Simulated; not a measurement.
Input file for the program:

Input:
```yaml
crystal:
  lattice:
    - [1.5666799301, -5.5390051334, 0.0]
    - [1.5666799301, 5.5390051334, 0.0]
    - [0.0, 0.0, 4.931666813]
  atoms:
    - { symbol: P, position: [0.0700038951, 0.9299961049, 0.3825471138] }
    - { symbol: P, position: [0.9299961049, 0.0700038951, 0.8825471138] }
    - { symbol: P, position: [0.7971251854, 0.2028748146, 0.2005747769] }
    - { symbol: P, position: [0.2028748146, 0.7971251854, 0.7005747769] }
    - { symbol: W, position: [0.4067898278, 0.5932101722, 0.4998781093] }
    - { symbol: W, position: [0.5932101722, 0.4067898278, 0.9998781093] }
kpoints:
  mp_grid: { grid: [14, 14, 8] }
basis: { xc_grid: 2 }
hamiltonian:
  xc: lda
  pseudopotentials: { kind: paw }
scf:
  occupations: { method: gaussian, width: 0.05 }
relax:
  f_tol: 0.002
  max_steps: 60
  cell: { stress_tol: 0.015 }
output: { eigenvalues: true }
```

Output (shortened):

```
Pseudopotential: P, paw, valence charge 5
Pseudopotential: W, paw, valence charge 14
Functional definition: SPW92
Crystal: 6 atoms, lattice volume = 85.593 Å³
Basis set: ecut = 420 eV, 1683 PW (Γ), exchange–correlation on 80×80×72 points (8 copies of the dense FFT grid, shifted against one another)
Bands: 30, of which v1, the nominal top of the filled ones, is band 24 counted from 1 (23 counted from 0)
Symmetry: 4 space group operations
Space group: Cmc21 (ITA 36), of the structure as read, at distance tolerance 4.4e-5 Å
k-points: 285 of 1568 (time reversal used)
SCF iter   1: F=—  HF=-23166.619649 eV  |F-HF|=—  |Δ(HF+E_count)|=         —  Δρ=1.00e-2  dr2=1.10e-1  ethr=1.77e-3  ⟨swp⟩=6.4  Hψ=42446  notcnv=0
preconditioner: auto → Kerker (q_TF=auto, 2.478 Å⁻¹)
SCF iter   2: F=—  HF=-23166.599866 eV  |F-HF|=—  |Δ(HF+E_count)|=   1.98e-2  Δρ=4.52e-3  dr2=1.25e-2  ethr=2.30e-4  ⟨swp⟩=2.0  Hψ=12398  notcnv=0  defer=421
SCF iter   3: F=—  HF=-23166.597568 eV  |F-HF|=—  |Δ(HF+E_count)|=   2.30e-3  Δρ=1.54e-3  dr2=1.41e-3  ethr=2.60e-5  ⟨swp⟩=2.6  Hψ=11444  notcnv=0  defer=421
SCF iter   4: F=—  HF=-23166.597271 eV  |F-HF|=—  |Δ(HF+E_count)|=   2.97e-4  Δρ=1.70e-4  dr2=2.61e-5  ethr=2.94e-6  ⟨swp⟩=2.1  Hψ=11404  notcnv=0  defer=421
SCF iter   5: F=—  HF=-23166.597265 eV  |F-HF|=—  |Δ(HF+E_count)|=   6.10e-6  Δρ=3.54e-5  dr2=1.67e-6  ethr=5.44e-8  ⟨swp⟩=2.2  Hψ=12580  notcnv=0  defer=421
SCF iter   6: F=-23166.597264 eV  HF=-23166.597264 eV  |F-HF|=3.71e-8  |Δ(HF+E_count)|=   2.39e-7  Δρ=7.83e-6  dr2=7.08e-8  ethr=2.08e-10  ⟨swp⟩=8.7  Hψ=45062  notcnv=0
SCF 1 converged in 6 iterations: F = -23166.597264 eV  dr2 = 7.08e-8
relax step   1: F+E_penalty+E_count = -23166.59726423 eV  Δ(F+E_penalty+E_count) = +0.000e0 eV  max|allowed force component| = 1.896e-2 eV/Å  Δτ_max = 0.0000 Å  P = -0.025 GPa  Ω = 85.593 Å³  (6 SCF iters, dr2 threshold 1.00e-7 eV, accepted)
Crystal: 6 atoms, lattice volume = 85.570 Å³
Basis set: ecut = 420 eV, 1675 PW (Γ), exchange–correlation on 80×80×72 points (8 copies of the dense FFT grid, shifted against one another)
iter 1 solved again at ethr=1.29e-7 eV; its pass at ethr=3.10e-3 eV (dr2=6.17e-5 eV) is discarded
SCF iter   1: F=—  HF=-23166.597241 eV  |F-HF|=—  |Δ(HF+E_count)|=         —  Δρ=2.81e-4  dr2=6.99e-5  ethr=1.29e-7  ⟨swp⟩=3.1  Hψ=44962  notcnv=0
preconditioner: auto → Kerker (q_TF=auto, 2.478 Å⁻¹)
SCF iter   2: F=—  HF=-23166.597226 eV  |F-HF|=—  |Δ(HF+E_count)|=   1.49e-5  Δρ=1.53e-4  dr2=2.10e-5  ethr=1.29e-7  ⟨swp⟩=1.8  Hψ=10922  notcnv=0
SCF iter   3: F=—  HF=-23166.597220 eV  |F-HF|=—  |Δ(HF+E_count)|=   6.43e-6  Δρ=2.90e-5  dr2=1.23e-6  ethr=4.37e-8  ⟨swp⟩=2.5  Hψ=12806  notcnv=0
SCF iter   4: F=—  HF=-23166.597219 eV  |F-HF|=—  |Δ(HF+E_count)|=   3.29e-7  Δρ=9.05e-6  dr2=7.67e-8  ethr=2.55e-9  ⟨swp⟩=2.0  Hψ=12220  notcnv=0
SCF iter   5: F=-23166.597219 eV  HF=-23166.597219 eV  |F-HF|=7.89e-10  |Δ(HF+E_count)|=   1.85e-8  Δρ=1.41e-6  dr2=1.88e-9  ethr=1.35e-10  ⟨swp⟩=4.4  Hψ=28871  notcnv=0
SCF 2 converged in 5 iterations: F = -23166.597219 eV  dr2 = 1.88e-9
relax step   2: F+E_penalty+E_count = -23166.59721934 eV  Δ(F+E_penalty+E_count) = +4.489e-5 eV  max|allowed force component| = 1.127e-2 eV/Å  Δτ_max = 0.0020 Å  P = +0.013 GPa  Ω = 85.570 Å³  energy of the carried Pulay correction = +8.444e-6 eV  (5 SCF …
Crystal: 6 atoms, lattice volume = 85.578 Å³
iter 1 solved again at ethr=3.53e-8 eV; its pass at ethr=3.10e-3 eV (dr2=1.70e-5 eV) is discarded
SCF iter   1: F=—  HF=-23166.597332 eV  |F-HF|=—  |Δ(HF+E_count)|=         —  Δρ=1.58e-4  dr2=2.06e-5  ethr=3.53e-8  ⟨swp⟩=3.0  Hψ=45322  notcnv=0
preconditioner: auto → Kerker (q_TF=auto, 2.478 Å⁻¹)
SCF iter   2: F=—  HF=-23166.597332 eV  |F-HF|=—  |Δ(HF+E_count)|=   8.34e-7  Δρ=8.59e-5  dr2=6.12e-6  ethr=3.53e-8  ⟨swp⟩=1.9  Hψ=11336  notcnv=0
SCF iter   3: F=—  HF=-23166.597327 eV  |F-HF|=—  |Δ(HF+E_count)|=   5.73e-6  Δρ=1.61e-5  dr2=3.56e-7  ethr=1.28e-8  ⟨swp⟩=2.6  Hψ=14368  notcnv=0
SCF iter   4: F=—  HF=-23166.597325 eV  |F-HF|=—  |Δ(HF+E_count)|=   1.96e-6  Δρ=4.89e-6  dr2=2.27e-8  ethr=7.41e-10  ⟨swp⟩=2.0  Hψ=12049  notcnv=0
SCF iter   5: F=—  HF=-23166.597325 eV  |F-HF|=—  |Δ(HF+E_count)|=   5.72e-9  Δρ=7.69e-7  dr2=5.90e-10  ethr=4.73e-11  ⟨swp⟩=2.3  Hψ=12234  notcnv=0
SCF iter   6: F=—  HF=-23166.597325 eV  |F-HF|=—  |Δ(HF+E_count)|=  1.02e-10  Δρ=1.47e-7  dr2=3.32e-11  ethr=1.23e-12  ⟨swp⟩=2.2  Hψ=12741  notcnv=0
SCF iter   7: F=-23166.597325 eV  HF=-23166.597325 eV  |F-HF|=3.64e-12  |Δ(HF+E_count)|=  3.64e-12  Δρ=3.40e-8  dr2=9.77e-13  ethr=1.00e-12  ⟨swp⟩=6.0  Hψ=36454  notcnv=0
SCF 3 converged in 7 iterations: F = -23166.597325 eV  dr2 = 9.77e-13
relax step   3: F+E_penalty+E_count = -23166.59732468 eV  Δ(F+E_penalty+E_count) = -6.044e-5 eV  max|allowed force component| = 3.106e-3 eV/Å  Δτ_max = 0.0010 Å  P = +0.005 GPa  Ω = 85.578 Å³  energy of the carried Pulay correction = +5.195e-6 eV  (7 SCF iters, accepted)
Crystal: 6 atoms, lattice volume = 85.579 Å³
iter 1 solved again at ethr=1.75e-10 eV; its pass at ethr=3.10e-3 eV (dr2=8.42e-8 eV) is discarded
SCF iter   1: F=—  HF=-23166.597325 eV  |F-HF|=—  |Δ(HF+E_count)|=         —  Δρ=9.46e-6  dr2=1.22e-7  ethr=1.75e-10  ⟨swp⟩=3.3  Hψ=45996  notcnv=0
preconditioner: auto → Kerker (q_TF=auto, 2.478 Å⁻¹)
SCF iter   2: F=—  HF=-23166.597325 eV  |F-HF|=—  |Δ(HF+E_count)|=   2.22e-8  Δρ=5.35e-6  dr2=4.42e-8  ethr=1.75e-10  ⟨swp⟩=1.6  Hψ=10689  notcnv=0
SCF iter   3: F=-23166.597325 eV  HF=-23166.597325 eV  |F-HF|=3.49e-10  |Δ(HF+E_count)|=   1.18e-8  Δρ=7.13e-7  dr2=5.82e-10  ethr=1.26e-12  ⟨swp⟩=4.0  Hψ=37763  notcnv=0
SCF 4 converged in 3 iterations: F = -23166.597325 eV  dr2 = 5.82e-10
relax step   4: F+E_penalty+E_count = -23166.59732500 eV  Δ(F+E_penalty+E_count) = -3.214e-7 eV  max|allowed force component| = 1.956e-3 eV/Å  Δτ_max = 0.0001 Å  P = +0.004 GPa  Ω = 85.579 Å³  energy of the carried Pulay correction = +4.995e-6 eV  (3 SCF …
Crystal: 6 atoms, lattice volume = 85.579 Å³
iter 1 solved again at ethr=9.97e-8 eV; its pass at ethr=3.10e-3 eV (dr2=4.78e-5 eV) is discarded
SCF iter   1: F=—  HF=-23166.597314 eV  |F-HF|=—  |Δ(HF+E_count)|=         —  Δρ=1.59e-6  dr2=1.18e-9  ethr=9.97e-8  ⟨swp⟩=3.2  Hψ=64659  notcnv=0
preconditioner: auto → Kerker (q_TF=auto, 2.478 Å⁻¹)
SCF iter   2: F=—  HF=-23166.597319 eV  |F-HF|=—  |Δ(HF+E_count)|=   4.90e-6  Δρ=7.52e-7  dr2=2.98e-10  ethr=2.46e-12  ⟨swp⟩=4.0  Hψ=25441  notcnv=0
SCF iter   3: F=—  HF=-23166.597319 eV  |F-HF|=—  |Δ(HF+E_count)|=    0.00e0  Δρ=4.05e-7  dr2=1.14e-10  ethr=1.00e-12  ⟨swp⟩=1.0  Hψ=8550  notcnv=0
SCF iter   4: F=—  HF=-23166.597319 eV  |F-HF|=—  |Δ(HF+E_count)|=  7.28e-12  Δρ=8.37e-8  dr2=5.41e-12  ethr=1.00e-12  ⟨swp⟩=5.8  Hψ=43264  notcnv=0
SCF iter   5: F=-23166.597319 eV  HF=-23166.597319 eV  |F-HF|=0.00e0  |Δ(HF+E_count)|=    0.00e0  Δρ=4.02e-8  dr2=8.67e-13  ethr=1.00e-12  ⟨swp⟩=5.0  Hψ=32042  notcnv=0
SCF 5 converged in 5 iterations: F = -23166.597319 eV  dr2 = 8.67e-13
relax step   5: F+E_penalty+E_count = -23166.59731884 eV  Δ(F+E_penalty+E_count) = +6.154e-6 eV  max|allowed force component| = 1.949e-3 eV/Å  Δτ_max = 0.0000 Å  P = +0.004 GPa  Ω = 85.579 Å³  stress off target by 7.43e-3 GPa  SCF on the basis re-selected at …
basis re-selected at this cell: Δ(F+E_penalty+E_count) = +6.154e-6 eV, ΔP =  0.000 GPa vs the last step
the relaxation is at rest under the 4 symmetry operations that the run kept from its start: a minimum is not shown …
SCF converged after 5 iterations
Stability not checked: this state was not tested for a lower state beside it, because too few of the mixer's solves of this state at the end of the SCF gave a …
Free energy (F): -23166.597319 eV
Harris-Foulkes:  -23166.597319 eV  (|F-HF|=0.00e0)
Internal energy: -23166.595905 eV  (E = F + TS)
E sigma→0 (E₀):  -23166.596612 eV
Entropy (-TS):   -0.001414 eV (-0.236 meV/atom)
Fermi energy:    15.739684 eV
--- Per-component energies (eV) ---
  E_band       = -186.734917
  E_kinetic    = 1205.480253
  E_local      = -2090.093817  (includes V_loc(G=0)·N_el)
  E_nonlocal   = 152.689918
  E_hartree    = 787.042453
  E_xc         = -784.225601
  E_vxc        = -733.633883  (∫ρ·V_xc dr)
  E_paw        = -18780.642586  (= ΣΔE_a)
  E_vpaw       = -295.262168  (= ΣTr[D̂ρ^β])
  E_aug_tail   = -0.000113  (compensation charges beyond the density's cutoff)
  E_ewald      = -3657.882123
  E_core_change = 1.035712  (= ΣΔE_core)
  E_smearing   = -0.001414  (= −TS)
  E_closure    = 0.000000  (closes the sum)
  Σ components = -23166.597319   (vs F -23166.597319, Δ=0.00e0)
  [band-id]    e_kinetic+e_local+e_nonlocal+2·e_hartree+e_vxc+e_vpaw+e_augmentation_tail = -186.734904   (vs E_band -186.734917, Δ=1.23e-5)
--- Forces (eV/Å), atoms counted from 1 ---
  atom   1  P      0.00000000     0.00121386    -0.00194934
  atom   2  P      0.00000000    -0.00121386    -0.00194934
  atom   3  P      0.00000000     0.00135204     0.00120443
  atom   4  P      0.00000000    -0.00135204     0.00120443
  atom   5  W      0.00000000     0.00006111     0.00074487
  atom   6  W      0.00000000    -0.00006111     0.00074487
  max |Σ_I F_I| component: 7.18e-8 eV/Å
--- Stress (GPa, compression-positive) ---
       -0.000025       0.000000       0.000000
        0.000000       0.007429       0.000000
        0.000000       0.000000       0.005567
  P = ⅓ Tr σ = 0.0043 GPa (0.043 kbar)
--- Band table (eV; the first three rows and the last of 285) ---
  k-point 0: bands = ["-58.2261", "-58.2188", "-22.5805", "-22.5783", "-22.5608", "-22.5275", "-22.4573", "-22.4442", "0.2524", "3.0998", "5.2655", "6.0188", "8.1045", "9.0184", "10.1833", "10.8455", "11.5463", "13.0678", "13.0932", "13.1665", "13.5319", …
  k-point 1: bands = ["-58.2258", "-58.2191", "-22.5798", "-22.5777", "-22.5615", "-22.5312", "-22.4553", "-22.4437", "0.3503", "3.0517", "5.2877", "5.6643", "8.4104", "9.0612", "9.5302", "11.3705", "11.7524", "12.7940", "13.0013", "13.1653", "13.9085", …
  k-point 2: bands = ["-58.2250", "-58.2199", "-22.5776", "-22.5752", "-22.5637", "-22.5405", "-22.4506", "-22.4426", "0.6382", "2.8191", "5.2191", "5.3348", "8.2388", "8.6972", "9.8911", "11.8343", "12.1589", "12.4934", "12.6938", "13.2809", "14.2633", …
  k-point 284: bands = ["-58.2224", "-58.2224", "-22.5706", "-22.5706", "-22.5673", "-22.5673", "-22.4382", "-22.4382", "2.2998", "2.2998", "3.6869", "3.6869", "9.8673", "9.8673", "11.2118", "11.2118", "12.4592", "12.4592", "12.6419", "12.6419", "13.9105", …
--- Relaxed structure (4 steps of the walk, 3 accepted, 1 SCFs on fresh bases) ---
  F+E_penalty+E_count = -23166.59731884 eV   max|allowed force component| = 1.949e-3 eV/Å   (the final SCF, on the basis selected at the relaxed cell)
  cell:  # Å, volume = 85.5790 Å³
    - [1.5656996594070898, -5.540265649173193, 0.0]
    - [1.5656996594070898, 5.540265649173193, 0.0]
    - [0.0, 0.0, 4.932850201412282]
  atoms:
    - { symbol: P, position: [0.06997843550774446, 0.9300215644922556, 0.3825738656276284] }
    - { symbol: P, position: [0.9300215644922556, 0.06997843550774446, 0.8825738656276284] }
    - { symbol: P, position: [0.7971289592573688, 0.2028710407426314, 0.2004701433176633] }
    - { symbol: P, position: [0.2028710407426314, 0.7971289592573688, 0.7004701433176633] }
    - { symbol: W, position: [0.40669594331951797, 0.5933040566804823, 0.49995599105470834] }
    - { symbol: W, position: [0.5933040566804823, 0.40669594331951797, 0.9999559910547084] }
```

Cost: roughly 8 core-minutes on shared cores.

Space group Cmc2_1. The workflow started from a Materials Project entry (that database holds measured and hypothetical structures alike); the Crystallography Open Database files this formula in space group No. 36, but the cells were not matched. Whether it is the stable phase at ambient conditions was not checked. The LDA relaxation kept the symmetry of its start; whether a distortion lowers the energy is not shown. The run is not spin-polarised. Spin–orbit coupling is left out wherever it is not named.

Potentials: the later of the program's two PAW sets.

The program is a plane-wave DFT code.
